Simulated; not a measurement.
Data:

MnF₂:
```
CELL_PARAMETERS angstrom
      3.49043    -3.49043     0.00000
      3.49043     3.49043     0.00000
      0.00000     0.00000     3.32089
ATOMIC_POSITIONS crystal
  Mn 0.50000 0.50000 0.50000
  Mn 0.00000 0.00000 0.00000
  F  0.69651 0.30349 0.00000
  F  0.30349 0.69651 0.00000
  F  0.19651 0.19651 0.50000
  F  0.80349 0.80349 0.50000
```
The run is spin-polarised.

This is the PBE-relaxed structure.

### Question
All from DFT-PBE with PAW potentials, unless another level is named. Predict the magnetic order.

### Answer
antiferromagnetic.

Space group P4_2/mnm (rutile). The PBE relaxation kept the symmetry of its start, as lowered by the spin order. Magnetic state: antiferromagnetic, chosen from 5 collinear starts compared on coarse meshes (ties went to the first, and starts can fall back to one state), not a proven ground state. No Hubbard U is applied.

Potentials: the later of the program's two PAW sets.
